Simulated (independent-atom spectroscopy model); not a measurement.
# Zr₅Sn₃Se: electron backscattering and penetration

Material: Zr₅Sn₃Se, density 7.587 g/cm³ (from a DFT-relaxed cell). Simulated by single-scattering Monte Carlo in a thick homogeneous target (6000 tracks per energy, so values carry statistical noise): Dirac partial-wave elastic cross sections of free atoms and continuous slowing down by the Joy-Luo formula, without straggling or secondary electrons. Tracks are followed down to 3 % of the beam energy or 100 eV, whichever is larger.

Beam tilt 45° from the normal.

```tsv
beam (keV)	backscatter coefficient	mean exit energy / beam energy	depth holding 99 % of tracks (nm)	median deposition depth (nm)	radius holding 90 % of exits (nm)
3	0.45	0.73	62	16	36
5	0.46	0.75	140	35	73
15	0.48	0.77	730	200	420
```

Run: 0.74 s of CPU time on 1 thread of Intel(R) Xeon(R) Processor @ 2.60GHz (shared host), peak memory 0.87 GiB.
